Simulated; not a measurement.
HfO$_{2}$ (rutile, space group No. 136) under volume change, plane-wave PAW LDA, shape and atoms relaxed at each volume.

```
V (Å³/atom)  E − E(relaxed) (meV/atom)  P (GPa)  gap on the k-mesh (eV)
-----------  -------------------------  -------  ----------------------
11.085                            84.7    26.88                    4.23
11.450                            35.5    16.47                    4.09
11.816                             8.4     7.58                    3.98
12.181                             0.0     0.00                    3.88
12.547                               ?        ?                       ?
12.912                            28.6   -11.89                    3.72
13.278                               ?        ?                       ?
```

Complete the blanks.


- 13.278, E − E(relaxed) (meV/atom): 61.1
- 13.278, P (GPa): -16.43
- 13.278, gap on the k-mesh (eV): 3.66
- 12.547, E − E(relaxed) (meV/atom): 7.5
- 12.547, P (GPa): -6.46
- 12.547, gap on the k-mesh (eV): 3.79

What does a third-order Birch–Murnaghan fit give for V₀, B₀ and B′?

V₀ = 12.18 Å³/atom, B₀ = 231 GPa, B′ = 4.4.

How does the gap respond to pressure near equilibrium?

dE_g/d ln V ≈ -3.1 eV, so dE_g/dP = −(dE_g/d ln V)/B₀ ≈ 13 meV/GPa (for the gap sampled on this mesh).

Space group P4_2/mnm (rutile). The first step of the workflow began from a Materials Project structure, measured or hypothetical; the Crystallography Open Database copy checked does not list it. It is not the phase usual at ambient conditions (monoclinic, space group No. 14). The cell was relaxed with LDA under the symmetry of its start; of distortions, only those at the zone centre were tested. The run is not spin-polarised. Spin–orbit coupling is left out wherever it is not named.

Potentials: the earlier of the program's two PAW sets. The files were generated under PBE; for other functionals the program regenerates the frozen cores, and for LDA and PBEsol the local potential too.
